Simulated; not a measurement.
An input:

Input:
```yaml
crystal:
  lattice:
    - [-1.8728481526, 1.8728481526, 4.7728815904]
    - [1.8728481526, -1.8728481526, 4.7728815904]
    - [1.8728481526, 1.8728481526, -4.7728815904]
  atoms:
    - { symbol: Sc, position: [0.0, 0.0, 0.0] }
    - { symbol: Co, position: [0.25, 0.75, 0.5] }
    - { symbol: Co, position: [0.75, 0.25, 0.5] }
    - { symbol: Si, position: [0.6247239934, 0.6247239934, 0.0] }
    - { symbol: Si, position: [0.3752760066, 0.3752760066, 0.0] }
kpoints:
  mp_grid: { grid: [15, 15, 15] }
  band_path:
    path:
      - [[0.0, 0.0, 0.0], [0.0, 0.0, 0.5], [0.25, 0.25, 0.25], [0.0, 0.5, 0.0], [0.0, 0.0, 0.0], [0.5, 0.5, -0.5], [0.2884931828, 0.7115068172, -0.2884931828]]  # Γ-X-P-N-Γ-M-S
      - [[-0.2884931828, 0.2884931828, 0.2884931828], [0.0, 0.0, 0.0]]  # S_0-Γ
      - [[0.0, 0.0, 0.5], [-0.0769863656, 0.0769863656, 0.5]]  # X-R
      - [[0.5, 0.5, -0.0769863656], [0.5, 0.5, -0.5]]  # G-M
    npoints: 12
hamiltonian:
  xc: r2scan
  pseudopotentials: { kind: paw }
scf:
  n_extra_bands: 10
  convergence: { dr2_threshold: 0.0000000001 }
  occupations: { method: gaussian, width: 0.05 }
checkpoint: { write: metal.run }
output:
  forces: true
  stress: true
  eigenvalues: true
  cutoff_correction: 700 eV
  dos:
    e_range: [-15.0, 12.0]
    de: 0.05
    nscf_kmesh: { grid: [23, 23, 23] }
    projected: { site_lists: { cell: [Co, Sc, Si] } }
```

Q: How many symmetry operations and irreducible k-points will the run report?

A: 16 operations, 288 of 3375 k-points.

Q: With a cutoff of 500 eV, how many plane waves at Γ?

A: 1693.

It took around 5 core-minutes (rough) on shared server cores.

Space group I4/mmm. The workflow started from a Materials Project entry (that database holds measured and hypothetical structures alike); the Crystallography Open Database copy checked does not list it. Whether it is the stable phase at ambient conditions was not checked. Symmetry was held in the r²SCAN relaxation; whether a distortion lowers the energy is not shown. No spin polarisation was allowed.

Potentials: the later of the program's two PAW sets.

The program is a plane-wave DFT code.
